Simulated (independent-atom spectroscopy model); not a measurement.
EuCd₂Sb₂: microprobe k-ratios

Material: EuCd₂Sb₂, density 6.86 g/cm³ (from a DFT-relaxed cell). Simulated microprobe data: single-scattering Monte Carlo (8000 tracks, Dirac elastic cross sections, Joy-Luo stopping), k-ratios against notional pure-element standards, absorption on the way out, no fluorescence or Coster-Kronig feeding. H to Be give no line.

Input settings:

```yaml
task: "epma"
elements: ["Eu", "Cd", "Sb"]
counts: [1, 2, 2]
density: 6.86   # g/cm^3
beam_energy: 15.0   # keV
take_off_angle: 40   # deg
```

Beam 15 keV at normal incidence, take-off angle 40°.

| line | mass share (%) | k-ratio | k / mass fraction | escaping fraction | mean depth (nm) |
| --- | --- | --- | --- | --- | --- |
| Eu Lα | 24.5 | 0.225 | 0.92 | 0.91 | 200 |
| Cd Lα | 36.2 | 0.352 | 0.97 | 0.85 | 240 |
| Sb Lα | 39.3 | 0.361 | 0.92 | 0.84 | 230 |

Run: 0.67 s of CPU time on 1 thread of Intel(R) Xeon(R) Processor @ 2.60GHz (shared host), peak memory 0.87 GiB. The time includes the standards where they had not yet been cached.
